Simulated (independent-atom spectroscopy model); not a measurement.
Angle-resolved photoemission from 3.1 nm Co on Si

Model calculation of the angle-resolved photoelectron peak ratio of a uniform film on a substrate, with effective attenuation lengths from TPP-2M inelastic mean free paths (nominal band gaps) corrected for elastic scattering by the single-scattering albedo, Dirac-Hartree-Slater cross sections, magic-angle geometry in the dipole approximation. Angles are from the surface normal. Film Co (8.52 g/cm³) on Si (2.33 g/cm³), photon energy 9251.7 eV, peaks Co 1s (film) and Si 1s (substrate).

Attenuation lengths: 1.80 nm for the film peak in the film, 7.27 nm for the substrate peak in the film and 12.1 nm in the substrate.

The ratio is R = R∞·[1 − exp(−d/(L_f cos θ))]/exp(−d/(L_s cos θ)), with L_f and L_s the first two lengths and R∞ = 2.781 the ratio of the bulk signals, which holds the third.

```tsv
emission angle (°)	film/substrate ratio
0	3.50
10	3.54
20	3.68
30	3.93
40	4.34
45	4.64
50	5.03
55	5.56
```
